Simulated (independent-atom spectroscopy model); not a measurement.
**Neutron scattering length density of BaHfS₃**

Material: BaHfS₃, density 5.549 g/cm³ (from a DFT-relaxed cell). Calculated from tabulated bound coherent scattering lengths (real part) and cross sections, with absorption scaled as 1/v; nuclear scattering only. The compound holds a resonant absorber, so the scattering length and the 1/v rule are uncertain.

Wavelength 4 Å.

```
Scattering length density                                : 1.73 × 10⁻⁶ Å⁻²
Critical q                                               : 0.00934 Å⁻¹
Absorption coefficient                                   : 1.93 cm⁻¹
Incoherent coefficient                                   : 0.0225 cm⁻¹
N × coherent cross section (no crystal structure)        : 0.113 cm⁻¹
1/e length, absorption and incoherent                    : 5.13 mm
X-ray scattering length density at Cu Kα (rₑNΣf₁, Henke) : 38.8 × 10⁻⁶ Å⁻²
```
